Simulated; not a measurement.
Q: Bulk modulus by a P(V) fit from PBEsol minus that from r²SCAN (% of the latter), each on its own relaxed cell (plane waves, PAW; no spin–orbit coupling, no Hubbard U), over 59 phases of the class «crystals with elements from indium on»: what sign and size do you expect?

A: Mean 4 %, median 2 %, mean absolute 5 %; eight in ten lie between -3 and 8 %, and 68 % are above zero.

Some cases that may be named, with their rank among the 59 from the lowest: Mg3SnO, anti-perovskite -6 % (rank 2); BeSnN2, R-3m (Sn on 3b, Be on 3a, N on 6c) -5 % (rank 4); TaAs, I4_1md (Ta on 4a, As on 4a) 2 % (rank 30); W, bcc (W type) 2 % (rank 31); Bi, A7 (α-As type) 53 % (rank 58); Sb, A7 (α-As type) 58 % (rank 59).

The phases are those computed here (of each formula those with measured values and the lowest at some level), not a balanced benchmark, and neither functional is the truth. Pairs that end in unlike spin orders or unlike minima (c/a over 6 % apart, 30 % for weakly bound crystals), magnets with 4f shells, solids of gases and phases set aside for tests are left out.

2 of the phases carry moments, in the orders computed and without U.

Typed or built starts, not in the databases checked: Mg3SnO, anti-perovskite; BeSnN2, R-3m (Sn on 3b, Be on 3a, N on 6c). All cells were relaxed under the symmetry of their starts (and spin orders); stability against distortions was not tested throughout. Named crystals with no word on spin ran without spin polarisation. Spin–orbit coupling is left out wherever it is not named.

Potentials: the earlier of the program's two PAW sets. The files were generated under PBE; for other functionals the program regenerates the frozen cores, and for LDA and PBEsol the local potential too.

The program is a plane-wave DFT code.
